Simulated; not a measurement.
RbCaH3 (cubic perovskite, space group No. 221) at seven volumes, r²SCAN (plane waves, PAW), scaled uniformly. One row is withheld.

```json
[
 {"V (Å³/atom)": "16.755", "P (GPa)": "2.89", "gap on the k-mesh (eV)": "3.68"},
 {"V (Å³/atom)": "17.307", "P (GPa)": "1.78", "gap on the k-mesh (eV)": "3.72"},
 {"V (Å³/atom)": "17.860", "P (GPa)": "0.82", "gap on the k-mesh (eV)": "3.75"},
 {"V (Å³/atom)": "18.412", "P (GPa)": "0.00", "gap on the k-mesh (eV)": "3.77"},
 {"V (Å³/atom)": "18.965", "P (GPa)": "-0.72", "gap on the k-mesh (eV)": "3.79"},
 {"V (Å³/atom)": "19.517", "P (GPa)": "?", "gap on the k-mesh (eV)": "?"},
 {"V (Å³/atom)": "20.069", "P (GPa)": "-1.89", "gap on the k-mesh (eV)": "3.81"}
]
```

Q: Fit the shown pressures and predict the withheld one.

A: Third-order Birch–Murnaghan: P = (3/2)B₀(x^(7/2) − x^(5/2))[1 + (3/4)(B′ − 4)(x − 1)] with x = (V₀/V)^(2/3). Least squares on the six rows gives V₀ = 18.409 Å³/atom, B₀ = 25.72 GPa, B′ = 3.75. At V = 19.517, x = 0.9618 and P = -1.35 GPa. The run itself gave -1.35 GPa.

Q: Do the same for the gap.

A: A parabola in y = ln(V/V₀) gives E_g = 3.77 + (0.7)y + (-3)y² eV; at y = 0.0584 that is 3.80 eV. The run gave 3.80 eV.

Space group Pm-3m (cubic perovskite). The workflow started from a Materials Project entry (that database holds measured and hypothetical structures alike); the Crystallography Open Database files this formula in space group No. 221, but the cells were not matched. Its standing as an ambient phase is unchecked. The r²SCAN relaxation kept the symmetry of its start; whether a distortion lowers the energy is not shown. Scalar-relativistic: spin–orbit coupling is off unless named, which matters more the heavier the elements.

Potentials: the later of the program's two PAW sets.
